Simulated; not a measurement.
SiS2 (space group I-42d): scan of one atom of the cell

SiS$_{2}$ (space group I-42d)

```yaml
crystal:
  lattice:
    - [-2.75119, 2.75119, 4.30181]
    - [2.75119, -2.75119, 4.30181]
    - [2.75119, 2.75119, -4.30181]
  atoms:
    - { symbol: Si, position: [0.75000, 0.25000, 0.50000] }
    - { symbol: Si, position: [0.00000, 0.00000, 0.00000] }
    - { symbol: S, position: [0.10019, 0.12500, 0.47519] }
    - { symbol: S, position: [0.87500, 0.35019, 0.97519] }
    - { symbol: S, position: [0.64981, 0.62500, 0.52481] }
    - { symbol: S, position: [0.37500, 0.89981, 0.02481] }
```

In each cell atom 3 (S, nearest neighbour Si at 2.141 Å; its periodic images, 5.5 Å or more away, move with it) moves by s·(0.577, 0.577, 0.577) (along Cartesian [111]), the rest being held.

Calculation: PBEsol (plane waves to 420 eV, PAW, scalar-relativistic). k mesh 7×7×7 (Γ-centred), Fermi-Dirac smearing 0.05 eV. Energies are smeared free energies. Compression counts positive. F∥ is the force on the atom along that direction. F⊥ is the part of the force across the line. SiS2 was relaxed with its symmetry unable to fall. This is one of several known forms of SiS2; the measured ambient cells at hand have space group No. 72. ΔE is measured from the undisplaced structure.

```
s (Å)   ΔE (meV/cell)  F∥ (eV/Å)  P (GPa)  |F⊥| (eV/Å)
------  -------------  ---------  -------  -----------
-0.430            449      1.808     3.45        2.334
-0.344            302      1.588     2.79        1.881
-0.258            178      1.292     2.10        1.406
-0.172             82      0.922     1.39        0.924
-0.086             21      0.487     0.69        0.451
0.000               0      0.000     0.00        0.000
0.086              22     -0.525    -0.66        0.419
0.172              91     -1.067    -1.27        0.794
0.258             206     -1.609    -1.82        1.120
0.344             367     -2.134    -2.30        1.389
0.430             572     -2.625    -2.70        1.600
```

What the scan shows:

```
Property                                                                                                                                          Value
--------------------------------------------------------  ---------------------------------------------------------------------------------------------
Energy at s = 0.430 Å                                                                                                                      572 meV/cell
Force along the line at s = -0.430 Å                                                                                                          1.81 eV/Å
Symmetry of the curve                                                                               not even: the positive side lies higher at ±0.430 Å
Shape of the curve                                                                       a single well with its minimum at or next to zero displacement
Force constant k = d²E/ds² at s = 0 (finite differences)                                                                                     5.92 eV/Å²
Harmonic estimate at the end of the scan                  ½ks² = 547 meV/cell against the computed 572 meV/cell, so the well is close to harmonic there
```

(A displaced cell: forces are minus the slopes of the energy, force constants its curvatures, and phonons follow from these.)
